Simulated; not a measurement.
## Relaxing PaAg2 (MoSi2-type structure)

Computed with an electronic-structure code (plane waves, PAW, 420 eV cutoff): PBE+U (U_eff = 3 eV on Pa 5f), scalar-relativistic, collinear spin, Γ-centred 12×12×12 mesh, 0.05 eV Gaussian smearing. The datasets are the program's generated set soft_2.

This is a trial structure made by placing the elements on a prototype's sites, so it needn't be the stable form.

The first cell:

```
Pa Ag
1.0
    -1.89378    1.89378    4.63510
     1.89378   -1.89378    4.63510
     1.89378    1.89378   -4.63510
Pa Ag
1 2
Cartesian
  0.0000 0.0000 0.0000
  0.0000 0.0000 3.1083
  0.0000 0.0000 6.1619
```

Moments typed, the run going on from the state of an earlier one (μB, in the order of the atoms): 1.03, 0.0, 0.0.

The first steps of the search for zero pressure:

```csv
run,level,k-mesh,kind,V (Å³/atom),P (GPa),gap on the mesh (eV),largest moment (μB)
1,PBE+U,8×8×8,"shape and atoms relaxed, volume fixed",22.16,2.9,metal,1.00
```

At which volume does PBE+U reach zero pressure?

22.86 Å³/atom, about 3.1 % over the start.

The steps that followed:

```csv
run,level,k-mesh,kind,V (Å³/atom),P (GPa),E − E(final) (meV/atom),gap on the mesh (eV),largest moment (μB)
2,PBE+U,8×8×8,"shape and atoms relaxed, volume fixed",22.59,1.1,–,metal,1.00
3,PBE+U,8×8×8,"shape and atoms relaxed, volume fixed",22.87,0.0,–,metal,1.00
4,PBE+U,12×12×12,"shape and atoms relaxed, volume fixed",22.87,-0.1,0.0,metal,0.97
5,PBE+U,12×12×12,"shape and atoms relaxed, volume fixed",22.78,0.3,0.1,metal,0.96
6,PBE+U,12×12×12,"shape and atoms relaxed, volume fixed",22.86,0.0,0.0,metal,0.97
```

The final structure (symmetry read at 0.01 Å). Symmetry: I4/mmm, No. 139, tetragonal system. Conventional cell: a = 3.627 Å, b = 3.627 Å, c = 10.425 Å, α = 90.00°, β = 90.00°, γ = 90.00°. Pa (site symmetry 4/mmm) is surrounded by 10 Ag at 3.22 to 3.27 Å and 4 Pa at 3.63 Å. Ag (site symmetry 4mm) has 4 Ag at 2.89 Å and 5 Pa at 3.22 to 3.27 Å as nearest neighbours. (Shells end 15 % past the nearest neighbour.)

- Of 2 converged starts of the open shells, 1 reached the lowest state found; the highest ended 17 meV/atom above it.
- Among 2 magnetic starts the lowest energy, to 0.5 meV/atom, came from: ferromagnetic. The next state (no spin polarisation) lies 253.5 meV/atom higher.
- At the final geometry the gap, band path included, is zero (metallic) and the site spin moments are Pa 0.97 μB.
- The runs in the table took roughly 18 core-minutes.

Open d and f shells can converge to several self-consistent states; this is the one that the run reached. Spin–orbit coupling, which matters for such heavy elements, is left out. Site moments are of spin, integrated over atomic spheres. Outside insulating oxides and halides a U of this size tends to overlocalise the f electrons and swell the cell by several per cent or more; the magnetism that it makes in a metal isn't a prediction either. Only parallel moments were tried, so the real magnetic order may be another.
